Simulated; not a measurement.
Structures of Zr2P: which is lowest?

Plane-wave DFT with scalar-relativistic PAW potentials, cutoff 420 eV, Γ-centred meshes chosen by cell and gap, Gaussian smearing with energies taken to zero width. Every cell was relaxed (cell and atoms) in a run of its own, within the symmetry of its start. Functional: PBEsol.

Relaxed structures (starts from databases or built by putting these elements on another compound's sites):
A. Fm-3m, 3 atoms in the computed cell, a = 6.177 Å; sites (symmetry × multiplicity) P m-3m × 4, Zr -43m × 8; start: built
B. P4_2/mnm, 6 atoms in the computed cell, a = 5.936 Å, c = 3.666 Å; sites (symmetry × multiplicity) Zr m.2m × 4, P m.mm × 2; start: built

Problem. Rank them by energy. Could pressure change the order?

Solution.
| structure | group | E − E(lowest) (meV/atom) | V (Å³/atom) | gap on mesh (eV) |
| --- | --- | --- | --- | --- |
| B | P4_2/mnm | 0.0 | 21.53 | 0.00 |
| A | Fm-3m | 12.6 | 19.64 | 0.00 |

B is lowest, 13 meV/atom under A. A is denser by 1.89 Å³/atom, so pressure favours it: ΔE/ΔV, with ΔE in eV and 1 eV/Å³ = 160.2 GPa, gives about 1.1 GPa for equal enthalpy if both cells were rigid, a rough figure since the two compress differently. Other structures may lie lower than all of these, and vibrations aren't counted.

Of two timed runs behind this (PBEsol cell relaxation; inputs of 3 to 6 atoms), the shorter took 20 s of wall time and the longer 70 s, on one thread of Arm Neoverse V1. Launch command: `dft run input.yaml --threads 1 --pin off --max-ram 2560MiB --backend cpu --events-out ev --progress --plain --runs-dir out`. The hosts were shared, so the times are rough. The program was a development build.
